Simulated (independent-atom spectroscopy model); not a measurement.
## LiMnAsO₄: ion backscattering

Material: LiMnAsO₄, density 3.913 g/cm³ (from a DFT-relaxed cell). Calculated for a thin film: kinematic factor at the mean atomic weight, Rutherford cross section in the laboratory frame with L'Ecuyer screening, area = atoms × cross section. Energy loss, isotope splitting and nuclear resonances are left out, resolution is ideal, and atoms about as light as the ion give no peak.

Conditions: 2 MeV ⁴He ions, scattering angle 170°.

```tsv
energy (keV)	assignment	relative intensity	kinematic factor	cross section (b/sr)
147	Li	0.38	0.0733	0.00533
725	O	20.9	0.3625	0.0741
1497	Mn	57.2	0.7485	0.811
1617	As	100.0	0.8087	1.42
```

Problem. How do the shares of the listed intensity compare with the atomic fractions?

Solution. As: 56.0 % of the intensity, 14.3 % of the atoms; Mn: 32.1 % of the intensity, 14.3 % of the atoms; O: 11.7 % of the intensity, 57.1 % of the atoms; Li: 0.2 % of the intensity, 14.3 % of the atoms. The Rutherford cross section grows roughly as Z².
